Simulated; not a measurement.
With PBE in a plane-wave PAW code, CdS in the rock salt structure (Fm-3m) relaxes to a = 5.495 Å. S has 6 nearest neighbours from 2.75 Å (octahedral); Cd has 6 nearest neighbours from 2.75 Å (octahedral). Against the elements it lies at -0.52 eV/atom, with no fitted shifts.

It is gapped at this level: 0.26 eV (indirect). The valence maximum lies on the K–Γ line, 46 % of the way from K and the conduction minimum at X (3 equivalent valleys). The electron mass is 0.17, 0.17, 0.39 mₑ (principal values).

The bulk modulus is 72.0 GPa.

This is a known high-pressure phase of the composition, computed here at zero pressure and temperature. The PBE relaxation kept the symmetry of its start; whether a distortion lowers the energy is not shown. The references are the lowest solids computed at this level, not always the standard phases. Scalar-relativistic: spin–orbit coupling is off unless named, which matters more the heavier the elements.

Potentials: the later of the program's two PAW sets.
